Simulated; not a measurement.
AcAl2 in the MoSi2-type structure

The computed numbers are results of PBE, scalar-relativistic (no spin polarisation) in a plane-wave PAW code at 600 eV, Γ-centred 14×14×14 mesh, 0.05 eV Gaussian smearing. The datasets are the program's generated set soft_2.

```cif
data_structure
_symmetry_space_group_name_H-M 'I4/mmm'
_symmetry_Int_Tables_number 139
_cell_length_a 3.6146
_cell_length_b 3.6146
_cell_length_c 11.8837
_cell_angle_alpha 90.000
_cell_angle_beta 90.000
_cell_angle_gamma 90.000
_cell_volume 155.26
loop_
_atom_site_label
_atom_site_type_symbol
_atom_site_symmetry_multiplicity
_atom_site_Wyckoff_symbol
_atom_site_fract_x
_atom_site_fract_y
_atom_site_fract_z
_atom_site_occupancy
Ac1 Ac 2 a 0.00000 0.00000 0.00000 1
Al1 Al 4 e 0.00000 0.00000 0.30064 1
```

The start was a prototype's sites filled with these elements, not a measured cell.

The cell above was scaled in volume, and shape and atoms were relaxed at each volume within its symmetry. Energies are counted from the cell above.

Cell and atoms are those of this level's equilibrium.

```
V (Å³/atom)  ΔE (meV/atom)  P (GPa)
      24.45           13.7      3.2
      24.84            7.1      2.3
      25.36            1.7      1.1
      25.88            0.0      0.0
      26.39            1.6     -1.0
      26.91            6.2     -1.9
      27.69           18.3     -3.1
      28.46           35.6     -4.1
```

(1) What do the points give for the equilibrium volume, the bulk modulus and its pressure derivative (third-order Birch–Murnaghan)?

Answer:

(1) V0 = 25.88 Å³/atom, B0 = 51 GPa, B0′ = 3.7.

B0·V0 = 51.3 GPa × 25.88 Å³ = 8.28 eV/atom sets the scale: near the minimum ΔE ≈ ½ B0 V0 x², with x = V/V0 − 1, and a pressure of 0.5 GPa squeezes the volume by about 1 %. At the ends of the curve: x = −5.5 % predicts 12.6 meV/atom and the run gives 13.7; x = +10.0 % predicts 41.4 meV/atom and the run gives 35.6. The curve is steeper than the parabola on the compressed side and flatter on the expanded side: the bulk modulus rises with pressure.

These numbers lack spin–orbit coupling. The run is a metal.

Wall time of the runs with 3 atoms in the input, where recorded: PBE fixed-volume relaxation (7 runs), 1.9 to 2.6 min each; PBE single point, 3.9 min. They ran on 2 threads (processor not recorded). Launch command: `dft run input.yaml --threads 2 --pin off --max-ram 2662MiB --backend cpu --events-out ev --progress --plain --runs-dir out`. Each time covers all that its run computed. The program was a development build.
